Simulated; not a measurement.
MnPd (CsCl type, Pm-3m) at seven volumes, DFT-PBE with PAW potentials, scaled uniformly. One row is withheld.

```tsv
V (Å³/atom)	P (GPa)
13.648	15.08
14.098	9.17
14.548	?
14.997	0.01
15.447	-3.51
15.897	-6.45
16.347	-8.91
```

**Question.** Fit the shown pressures and predict the withheld one.

**Answer.** P = (3/2)B₀(x^(7/2) − x^(5/2))[1 + (3/4)(B′ − 4)(x − 1)] with x = (V₀/V)^(2/3). Least squares on the six rows gives V₀ = 14.998 Å³/atom, B₀ = 127 GPa, B′ = 4.82. At V = 14.548, x = 1.0205 and P = 4.16 GPa. The run itself gave 4.20 GPa.

The workflow started from an entry of the Crystallography Open Database (COD), which files this formula under 2 space groups. Whether it is the stable phase at ambient conditions was not checked. The PBE relaxation kept the symmetry of its start, as lowered by the spin order; whether a distortion lowers the energy is not shown. Spin order of the final state: antiferromagnetic, chosen from 4 collinear starts compared on coarse meshes (ties went to the first, and starts can fall back to one state), not a proven ground state. The volume moved by 47 % from the start of the relaxation.

Potentials: the later of the program's two PAW sets.
